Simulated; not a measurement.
# Property card for Nb₂SiN

Nb₂SiN:
```
Nb2SiN
1.0
    3.24458     0.00000     0.00000
   -1.62229     2.80989     0.00000
    0.00000     0.00000    12.03450
Si Nb N
2 4 2
Cartesian
  0.00000   1.87326   9.02587
  1.62229   0.93663   3.00862
  0.00000   1.87326   1.13806
  1.62229   0.93663   7.15531
  1.62229   0.93663  10.89643
  0.00000   1.87326   4.87919
  0.00000   0.00000   0.00000
  0.00000   0.00000   6.01725
```

Space group P6_3/mmc (No. 194); conventional cell a = b = 3.2446 Å, c = 12.0345 Å, α = β = 90.00°, γ = 120.00°.

Method: r²SCAN (plane waves, PAW). Structure relaxed to zero pressure with the same functional. Other levels are named where they apply.

**Cell and energy**

```
Quantity                                                       Value
-----------------------------------------------------  -------------
Volume per atom                                             13.71 Å³
Density                                                   6.90 g/cm³
Formation energy from the elements (no fitted shifts)  -0.76 eV/atom
```

**Electronic structure**

```
Item                                                                        Result
------------------------------------  --------------------------------------------
Electronic character                                             metallic (no gap)
Density of states at the Fermi level  0.43 states/eV per atom (mean over ±0.08 eV)
Gap with spin–orbit coupling                                       none (metallic)
```

**Magnetism**

```
Property                                           Value
--------------  ----------------------------------------
Magnetic order  non-magnetic (starting moments vanished)
```

**Mechanics**

```
Quantity                                                                                      Value
--------------------------------------------  -----------------------------------------------------
Bulk modulus (Birch–Murnaghan fit)                                                        2180 kbar
Pressure derivative B′                                                                          4.3
Elastic constants (relaxed ions, GPa)         C11 = 282, C12 = 168, C13 = 191, C33 = 330, C44 = 177
Mechanical stability                                         stable (all eigenvalues of C positive)
Hill bulk and shear moduli                                                         220 and 91.6 GPa
Young's modulus                                                                             241 GPa
Poisson's ratio                                                                                0.32
Debye temperature from the elastic constants                                                  507 K
```

**Charges**

```
Quantity                               Value
-------------  -----------------------------
Bader charges  Si -0.95, Nb +1.34, N -1.74 e
```

The start of the workflow was typed in or built on a structure type; neither database checked (COD, Materials Project) lists it. Its standing as an ambient phase is unchecked. The cell was relaxed with r²SCAN under the symmetry of its start; whether a distortion lowers the energy is not shown. The workflow began spin-polarised and lost its moments. As this level gives no gap, shear constants depend on the k-mesh and smearing (Fermi–Dirac, 0.1 eV here). On the denser mesh and wider smearing of the elastic run this cell carries a stress of 0.4 GPa. The references are the lowest solids computed at this level, not always the standard phases (solids in place of the gases). Scalar-relativistic: spin–orbit coupling is off unless named, which matters more the heavier the elements.

Potentials: the earlier of the program's two PAW sets. The files were generated under PBE; for other functionals the program regenerates the frozen cores, and for LDA and PBEsol the local potential too.
